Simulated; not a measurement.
CdI$_{2}$ in space group P6_3mc (No. 186; Cd on 2b, I on 2a, I on 2b), the unnamed program at the PBE level (PAW). The conduction-band minimum lies at M, with 3 equivalent valleys. Second derivatives d²E/dk² of the lowest band at one valley (eV·Å²), along Cartesian directions:

```json
[
 {"direction": "[100]", "d²E/dk²": "21.18"},
 {"direction": "[010]", "d²E/dk²": "11.02"},
 {"direction": "[001]", "d²E/dk²": "5.141"},
 {"direction": "[110]", "d²E/dk²": "16.11"},
 {"direction": "[101]", "d²E/dk²": "13.17"},
 {"direction": "[011]", "d²E/dk²": "8.084"}
]
```

Q: Find the principal effective masses, the density-of-states mass and the conductivity mass.

A: Off-diagonal terms follow from H_xy = H[110] − (H_xx + H_yy)/2, and m*/mₑ = 7.620 eV·Å² over each eigenvalue: 0.36, 0.69, 1.5. One valley's DOS mass (m₁m₂m₃)^(1/3) = 0.72, conductivity mass 3/(Σ 1/mᵢ) = 0.61 mₑ.

Q: What effective density of states Nc follows at 300 K for parabolic valleys?

A: Nc = 2.509e19 × 3 × (0.72)^(3/2) ≈ 4.6e19 cm⁻³.

The first step of the workflow began from a Materials Project structure, measured or hypothetical; the Crystallography Open Database files this formula in space group No. 186, but the cells were not matched. Its standing as an ambient phase is unchecked. Symmetry was held in the PBE relaxation; its stability against distortions is not shown here. A crystal of weakly bound layers computed without a dispersion correction: the cell and the soft elastic constants depend strongly on that. Scalar-relativistic: spin–orbit coupling is off unless named, which matters more the heavier the elements.

Potentials: the later of the program's two PAW sets.

Edges and masses are those of Kohn–Sham bands, whose gap is no quasiparticle gap.
